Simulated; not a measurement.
Phonons of Ga2Se3 (space group Cc) at Γ.

Ga2Se3 (space group Cc)

```
Ga2Se3
1.0
    3.28253    -5.73626     0.00000
    3.28253     5.73626     0.00000
   -2.13731     0.00000     6.20920
Ga Se
4 6
Cartesian
  2.39663  -2.88935   3.13425
  3.46529   2.88935   0.02965
  2.21663   0.98379   3.11249
  3.28528  -0.98379   0.00789
  2.52570   0.89693   5.52777
  3.59435  -0.89693   2.42317
  0.07096   0.92376   2.21629
 -0.99769  -0.92376   5.32089
  3.34856   3.03903   2.44861
  2.27991  -3.03903   5.55321
```

All values below come from LDA (plane waves to 420 eV, PAW, scalar-relativistic). DFPT wavenumbers on a 6×6×4 k mesh, in cm⁻¹; i marks imaginary ones, q is in fractions of the reciprocal vectors of the cell shown, and the three acoustic modes at Γ are left out. The non-analytic (LO-TO) term is not included, so polar modes at Γ have their transverse values. This mesh is coarse for a metal or narrow-gap crystal: a denser one can move the values by 10 % and more. Ga2Se3 was relaxed with its symmetry unable to fall.

```json
[
 {"q": "Γ", "wavenumbers (cm⁻¹)": "52, 54, 61, 78, 84, 89, 100, 101, 111, 115, 124, 152, 187, 190, 191, 215, 218, 221, 226, 227, 231, 234, 241, 266, 268, 280, 283"}
]
```

Highest mode: 283 cm⁻¹ at Γ.
